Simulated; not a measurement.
Li2CeP2:
```xyz
5
Lattice="4.1519 0.0000 0.0000 -2.0759 3.5956 0.0000 0.0000 0.0000 6.6565" Properties=species:S:1:pos:R:3 pbc="T T T"
Li     2.0759     1.1985     2.5213
Li     0.0000     2.3971     4.1352
Ce     0.0000     0.0000     0.0000
P      2.0759     1.1985     5.1169
P      0.0000     2.3971     1.5395
```

Plane-wave PAW r²SCAN gives a gap of 0.92 eV without spin–orbit coupling, maximum at Γ, minimum at A.

Task: What happens when spin–orbit coupling is switched on?

Result: The gap decreases by 0.07 eV, to 0.85 eV; maximum at Γ, minimum at A.

Task: Give the hole effective mass with spin–orbit coupling.

Result: 0.68, 0.68, 2.2 mₑ (principal values).

Space group P-3m1. The first step of the workflow began from a Materials Project structure, measured or hypothetical; the Crystallography Open Database copy checked does not list it. Whether it is the stable phase at ambient conditions was not checked. Symmetry was held in the r²SCAN relaxation; of distortions, only those at the zone centre were tested. No spin polarisation was allowed. The 4f shell is in the valence. No Hubbard U is applied.

Potentials: the later of the program's two PAW sets.
